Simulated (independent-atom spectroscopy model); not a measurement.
# X-ray reflectivity of Au / SiO₂

Simulated: specular X-ray reflectivity by Parratt recursion with Névot-Croce roughness and Henke factors; no beam divergence or background; θ is the grazing angle of incidence, not 2θ. Photon energy 17479.3 eV; layers from the top.

```tsv
layer	density (g/cm³)	thickness (nm)	roughness of its top (nm)
Au	17.91	7.9	0.46
SiO₂	2.2	substrate	0.29
```

(θ (°), log₁₀ R): (0.100, -0.05), (0.150, -0.09), (0.200, -0.16), (0.250, -0.35), (0.300, -0.86), (0.350, -2.31), (0.400, -1.85), (0.450, -1.74), (0.500, -2.11), (0.550, -3.18), (0.600, -3.25), (0.650, -2.69), (0.700, -2.74), (0.750, -3.19), (0.800, -4.66), (0.850, -3.87), (0.900, -3.46), (0.950, -3.54), (1.000, -3.99), (1.050, -5.08), (1.100, -4.51), (1.150, -4.17), (1.200, -4.24), (1.250, -4.64), (1.300, -5.31), (1.350, -5.09), (1.400, -4.84), (1.450, -4.90), (1.500, -5.22), (1.550, -5.65), (1.600, -5.62), (1.650, -5.48), (1.700, -5.54), (1.750, -5.78), (1.800, -6.07), (1.850, -6.13), (1.900, -6.09), (1.950, -6.16), (2.000, -6.34), (2.050, -6.55)

The reflectivity stays below one half from 0.25° on. Away from its ends the grid shows 7 minima deeper than 0.02 in log₁₀ R, and log₁₀ R is -6.6 at 2.05°.
